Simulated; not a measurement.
Input:

Input:
```yaml
crystal:
  lattice:
    - [3.064731673, 0.0, 0.0]
    - [0.0, 3.064731673, 0.0]
    - [0.0, 0.0, 3.3584599494]
  atoms:
    - { symbol: Nb, position: [0.0, 0.0, 0.0] }
    - { symbol: Ru, position: [0.5, 0.5, 0.5] }
kpoints:
  mp_grid: { grid: [13, 13, 12] }
hamiltonian:
  xc: r2scan
  pseudopotentials: { kind: paw }
scf:
  occupations: { method: gaussian, width: 0.1 }
relax:
  f_tol: 0.01
  max_steps: 60
  cell: { stress_tol: 0.015 }
output: { eigenvalues: true }
```

Output (shortened):

```
Pseudopotential: Nb, paw, valence charge 13
Pseudopotential: Ru, paw, valence charge 16
Functional definition: r2SCAN
Crystal: 2 atoms, lattice volume = 31.545 Å³
Basis set: ecut = 500 eV, 805 PW (Γ), exchange–correlation on 96×96×100 points (64 copies of the dense FFT grid, shifted against one another)
Bands: 19, of which v1, the nominal top of the filled ones, is band 15 counted from 1 (14 counted from 0)
Symmetry: 16 space group operations
Space group: P4/mmm (ITA 123), of the structure as read, at distance tolerance 3.2e-5 Å
k-points: 196 of 2028
SCF 1 converged in 7 iterations: F = -10454.795660 eV  dr2 = 3.48e-8
relax step   1: F+E_penalty+E_count = -10454.79565966 eV  Δ(F+E_penalty+E_count) = +0.000e0 eV  max|allowed force component| = 0.0 eV/Å  Δτ_max = 0.0000 Å  P = -0.042 GPa  Ω = 31.545 Å³  (7 SCF iters, dr2 threshold 1.00e-7 eV, accepted)
Crystal: 2 atoms, lattice volume = 31.485 Å³
Basis set: ecut = 500 eV, 821 PW (Γ), exchange–correlation on 96×96×100 points (64 copies of the dense FFT grid, shifted against one another)
the search or the solves at the SCF's close seem to have found levels that the self-consistency loop had missed (the run counts 1) …
SCF 2 converged in 7 iterations: F = -10454.795708 eV  dr2 = 2.74e-8
relax step   2: F+E_penalty+E_count = -10454.79570844 eV  Δ(F+E_penalty+E_count) = -4.878e-5 eV  max|allowed force component| = 0.0 eV/Å  Δτ_max = 0.0000 Å  P = +0.495 GPa  Ω = 31.485 Å³  energy of the carried Pulay correction = +2.246e-5 eV  (7 SCF iters, …
Crystal: 2 atoms, lattice volume = 31.583 Å³
Basis set: ecut = 500 eV, 813 PW (Γ), exchange–correlation on 96×96×100 points (64 copies of the dense FFT grid, shifted against one another)
SCF 3 converged in 8 iterations: F = -10454.798823 eV  dr2 = 1.91e-7
relax step   3: F+E_penalty+E_count = -10454.79882326 eV  Δ(F+E_penalty+E_count) = -3.115e-3 eV  max|allowed force component| = 0.0 eV/Å  Δτ_max = 0.0000 Å  P = -0.331 GPa  Ω = 31.583 Å³  energy of the carried Pulay correction = -3.400e-5 eV  (8 SCF iters, …
Crystal: 2 atoms, lattice volume = 31.507 Å³
SCF 4 converged in 7 iterations: F = -10454.798912 eV  dr2 = 8.85e-8
relax step   4: F+E_penalty+E_count = -10454.79891240 eV  Δ(F+E_penalty+E_count) = -8.913e-5 eV  max|allowed force component| = 0.0 eV/Å  Δτ_max = 0.0000 Å  P = +0.278 GPa  Ω = 31.507 Å³  energy of the carried Pulay correction = +1.649e-5 eV  (7 SCF iters, …
Crystal: 2 atoms, lattice volume = 31.542 Å³
SCF 5 converged in 4 iterations: F = -10454.798921 eV  dr2 = 1.41e-7
relax step   5: F+E_penalty+E_count = -10454.79892144 eV  Δ(F+E_penalty+E_count) = -9.042e-6 eV  max|allowed force component| = 0.0 eV/Å  Δτ_max = 0.0000 Å  P = -0.005 GPa  Ω = 31.542 Å³  energy of the carried Pulay correction = -7.519e-6 eV  (4 SCF iters, …
Crystal: 2 atoms, lattice volume = 31.542 Å³
SCF 6 converged in 7 iterations: F = -10454.798938 eV  dr2 = 4.30e-13
relax step   6: F+E_penalty+E_count = -10454.79893824 eV  Δ(F+E_penalty+E_count) = -1.680e-5 eV  max|allowed force component| = 0.0 eV/Å  Δτ_max = 0.0000 Å  P = -0.003 GPa  Ω = 31.542 Å³  stress off target by 2.78e-3 GPa  SCF on the basis re-selected at this …
SCF converged after 7 iterations
Free energy (F): -10454.798938 eV
Harris-Foulkes:  -10454.798938 eV  (|F-HF|=0.00e0)
Internal energy: -10454.787924 eV  (E = F + TS)
E sigma→0 (E₀):  -10454.793431 eV
Entropy (-TS):   -0.011014 eV (-5.507 meV/atom)
Fermi energy:    20.824191 eV
--- Per-component energies (eV) ---
  E_band       = -164.306891
  E_kinetic    = 908.815451
  E_local      = -2060.008047  (includes V_loc(G=0)·N_el)
  E_nonlocal   = 461.310336
  E_hartree    = 666.432010
  E_xc         = -354.382965
  E_vxc        = -504.294055  (∫ρ·V_xc dr)
  E_paw        = -6569.074348  (= ΣΔE_a)
  E_vpaw       = -336.712835  (= ΣTr[D̂ρ^β])
  E_aug_tail   = 0.000093  (compensation charges beyond the density's cutoff)
  E_vtau       = 33.718157  (kinetic-family band-sum trace: ∫τ·v_τ [+ j·A + Jᵃ·Aᵃ] dr)
  E_ewald      = -3507.377068
  E_core_change = -0.503386  (= ΣΔE_core)
  E_smearing   = -0.011014  (= −TS)
  E_closure    = 0.000000  (closes the sum)
  Σ components = -10454.798938   (vs F -10454.798938, Δ=0.00e0)
--- Forces (eV/Å), atoms counted from 1 ---
  atom   1  Nb     0.00000000     0.00000000     0.00000000
  atom   2  Ru     0.00000000     0.00000000     0.00000000
  max |Σ_I F_I| component: 0.0 eV/Å
--- Stress (GPa, compression-positive) ---
       -0.002780       0.000000       0.000000
        0.000000      -0.002780       0.000000
        0.000000       0.000000      -0.002440
  P = ⅓ Tr σ = -0.0027 GPa (-0.027 kbar)
--- Band table (eV; the first three rows and the last of 196) ---
  k-point 0: bands = ["-54.2245", "-36.4725", "-23.4452", "-23.3877", "-23.3877", "-11.6920", "-11.5223", "-11.5223", "13.0073", "14.8899", "15.1167", "18.3869", "18.3869", "19.2967", "21.1814", "22.5578", "24.5955", "24.7213", "24.7213"]
  k-point 1: bands = ["-54.2242", "-36.4721", "-23.4473", "-23.3871", "-23.3871", "-11.7093", "-11.5230", "-11.5230", "13.1437", "14.9889", "15.1841", "18.4100", "18.4100", "19.3334", "21.0214", "22.5427", "24.4113", "24.4113", "24.5209"]
  k-point 2: bands = ["-54.2236", "-36.4710", "-23.4528", "-23.3853", "-23.3853", "-11.7561", "-11.5248", "-11.5248", "13.5397", "15.2679", "15.3844", "18.4813", "18.4813", "19.4386", "20.5792", "22.4745", "23.6896", "23.6896", "24.3141"]
  k-point 195: bands = ["-54.1945", "-36.3516", "-23.5358", "-23.5353", "-23.4567", "-12.0271", "-12.0256", "-11.8168", "16.9493", "17.2579", "17.4581", "17.7501", "18.1122", "18.1373", "20.5868", "21.3988", "24.1030", "25.0066", "29.0698"]
--- Relaxed structure (5 steps of the walk, 5 accepted, 1 SCFs on fresh bases) ---
  F+E_penalty+E_count = -10454.79893824 eV   max|allowed force component| = 0.0 eV/Å   (the final SCF, on the basis selected at the relaxed cell)
  cell:  # Å, volume = 31.5423 Å³
    - [3.047121185865537, 0.0, 0.0]
    - [0.0, 3.047121185865537, 0.0]
    - [0.0, 0.0, 3.397146885080651]
  atoms:
    - { symbol: Nb, position: [0.0, 0.0, 0.0] }
    - { symbol: Ru, position: [0.5, 0.5, 0.49999999999999994] }
```

Cost: about 90 core-seconds (a rough figure) on shared cores.

The first step of the workflow began from a Materials Project structure, measured or hypothetical; the Crystallography Open Database files this formula in space group No. 123, but the cells were not matched. Whether it is the stable phase at ambient conditions was not checked. The cell was relaxed with r²SCAN under the symmetry of its start; its stability against distortions is not shown here. No spin polarisation was allowed. Spin–orbit coupling is left out wherever it is not named.

Potentials: the later of the program's two PAW sets.

The program is a plane-wave DFT code.
